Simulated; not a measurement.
FeBiO3 in space group R3m (No. 160; Fe on 3a, Bi on 3a, O on 9b) at seven volumes, plane-wave PAW PBEsol, shape and atoms relaxed at each. One row is withheld.

| V (Å³/atom) | P (GPa) | gap on the k-mesh (eV) |
|---|---|---|
| 11.429 | 10.89 | 0.14 |
| 11.806 | 6.67 | 0.30 |
| 12.182 | ? | ? |
| 12.559 | -0.01 | 0.55 |
| 12.936 | -2.54 | 0.65 |
| 13.313 | -4.61 | 0.73 |
| 13.690 | -6.22 | 0.80 |

Task: Fit the shown pressures and predict the withheld one.

Result: P = (3/2)B₀(x^(7/2) − x^(5/2))[1 + (3/4)(B′ − 4)(x − 1)] with x = (V₀/V)^(2/3). Least squares on the six rows gives V₀ = 12.558 Å³/atom, B₀ = 90.9 GPa, B′ = 5.19. At V = 12.182, x = 1.0205 and P = 2.99 GPa. The run itself gave 3.04 GPa.

Task: Do the same for the gap.

Result: A parabola in y = ln(V/V₀) gives E_g = 0.55 + (3.6)y + (-8)y² eV; at y = -0.0304 that is 0.43 eV. The run gave 0.44 eV.

The first step of the workflow began from a Materials Project structure, measured or hypothetical; the Crystallography Open Database copy checked does not list it. It is not the phase usual at ambient conditions (space group No. 161). The cell was relaxed with PBEsol under the symmetry of its start, as lowered by the spin order; whether a distortion lowers the energy is not shown. Spin order of the final state: antiferromagnetic, chosen from 5 collinear starts compared on coarse meshes (ties went to the first, and starts can fall back to one state), not a proven ground state. No Hubbard U is applied. Spin–orbit coupling is left out wherever it is not named.

Potentials: the later of the program's two PAW sets.
